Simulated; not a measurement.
A starting guess for Ge2BN:

```xyz
4
Lattice="1.6216 0.9362 5.2994 -1.6216 0.9362 5.2994 0.0000 -1.8725 5.2994" Properties=species:S:1:pos:R:3 pbc="T T T"
B      0.0000     0.0000     0.0000
N      0.0000     0.0000    13.9109
Ge     0.0000     0.0000     7.9491
Ge     0.0000     0.0000     5.9613
```

Task: What pressure and largest force component does LDA (plane waves, PAW) find here?

Result: 16.8 GPa and 8.50 eV/Å.

Task: Cell and atoms are relaxed under the start's symmetry. What changes?

Result: The volume grows by 6.6 % and the energy changes by -497 meV/atom; space group R3m. Structure at the end of this first relaxation, on a coarse k-mesh:
```xyz
4
Lattice="1.6534 0.9546 5.4362 -1.6534 0.9546 5.4362 0.0000 -1.9092 5.4362" Properties=species:S:1:pos:R:3 pbc="T T T"
B      0.0000     0.0000    -0.2271
N      0.0000     0.0000    14.5289
Ge     0.0000     0.0000     8.3295
Ge     0.0000     0.0000     5.9083
```

The start of the workflow was typed in or built on a structure type; neither database checked (COD, Materials Project) lists it. Whether it is the stable phase at ambient conditions was not checked. The LDA relaxation kept the symmetry of its start; its stability against distortions is not shown here. Its formation energy is positive at this level, so the cell may be metastable or incomplete.

Potentials: the earlier of the program's two PAW sets. The files were generated under PBE; for other functionals the program regenerates the frozen cores, and for LDA and PBEsol the local potential too.
